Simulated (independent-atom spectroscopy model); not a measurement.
## Electron backscattering and penetration of TaPbF₇

Material: TaPbF₇, density 7.167 g/cm³ (from a DFT-relaxed cell). Monte Carlo simulation with 6000 electron tracks, free-atom Dirac elastic cross sections and the Joy-Luo stopping power; no straggling, secondaries or channelling.

Input settings:

```yaml
task: "sem"
elements: ["Ta", "Pb", "F"]
counts: [1, 1, 7]
density: 7.167   # g/cm^3
beam_energy: [7, 10, 30]   # keV
tilt: 0   # deg
```

Beam tilt 0° from the normal.

| beam (keV) | backscatter coefficient | mean exit energy / beam energy | depth holding 99 % of tracks (nm) | median deposition depth (nm) | radius holding 90 % of exits (nm) |
| --- | --- | --- | --- | --- | --- |
| 7 | 0.37 | 0.73 | 270 | 80 | 130 |
| 10 | 0.37 | 0.73 | 460 | 140 | 220 |
| 30 | 0.40 | 0.74 | 2600 | 760 | 1400 |

Run: 1.2 s of CPU time on 1 thread of Intel(R) Xeon(R) Processor @ 2.60GHz (shared host), peak memory 0.87 GiB.
